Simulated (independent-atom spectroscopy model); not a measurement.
## Ion backscattering of NdSnAu

Material: NdSnAu, density 10.172 g/cm³ (from a DFT-relaxed cell). Simulated ion backscattering from a thin film (Rutherford cross sections with L'Ecuyer screening, mean atomic weights, no energy loss or resonances); ideal resolution, and atoms about as light as the ion give no peak.

Conditions: 2.3 MeV ⁴He ions, scattering angle 160°.

| energy (keV) | assignment | relative intensity | kinematic factor | cross section (b/sr) |
| --- | --- | --- | --- | --- |
| 2018 | Sn | 40.3 | 0.8773 | 2.58 |
| 2065 | Nd | 57.9 | 0.8979 | 3.71 |
| 2126 | Au | 100.0 | 0.9242 | 6.40 |

Task: How do the shares of the listed intensity compare with the atomic fractions?

Result: Au: 50.5 % of the intensity, 33.3 % of the atoms; Nd: 29.2 % of the intensity, 33.3 % of the atoms; Sn: 20.3 % of the intensity, 33.3 % of the atoms. The Rutherford cross section grows roughly as Z².
